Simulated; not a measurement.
This run works on a generated trial structure, not on a known crystal.

Input and command of a plane-wave DFT calculation:

```yaml
crystal:
  lattice:
    - [5.1955156382, 0.0, 0.0]
    - [0.0, 5.1955156382, 0.0]
    - [0.0, 0.0, 5.1955156382]
  atoms:
    - { symbol: Al, position: [0.0, 0.0, 0.0] }
    - { symbol: Al, position: [0.5, 0.5, 0.5] }
    - { symbol: Fe, position: [0.75, 0.75, 0.75], spin: 2.97 }
    - { symbol: Fe, position: [0.25, 0.25, 0.75], spin: 2.97 }
    - { symbol: Fe, position: [0.25, 0.75, 0.25], spin: 2.97 }
    - { symbol: Fe, position: [0.75, 0.25, 0.25], spin: 2.97 }
basis:
  ecutwfc: 420
kpoints:
  mp_grid: { grid: [8, 8, 8] }
hamiltonian:
  xc: pbe
scf:
  occupations: { method: gaussian, width: 0.1 }
output:
  forces: true
  stress: true
  eigenvalues: true
  populations: true
  write_density: true
  write_potential: true
  elf: true
  volumetric_format: npy
magnetization:
  spin_polarized: true
relax:
  adjacent_minimum: "off"
  f_tol: 0.01
  max_steps: 80
  cell: { stress_tol: 0.05 }
```

```bash
dft run input.yaml --threads 1 --pin off --max-ram 2560MiB --backend cpu --events-out ev --progress --plain --runs-dir out
```

Processor: INTEL(R) XEON(R) PLATINUM 8581C CPU @ 2.30GHz (Emerald Rapids), 1 thread, on a host shared with other jobs.

Task: Estimate time, memory and problem size.

Result: About 88 s, peak memory 0.71 GiB. It solves 50 bands at 35 k points (after reduction by symmetry) with about 2801 plane waves (on the last cell), in 34 SCF iterations over 4 ionic steps.
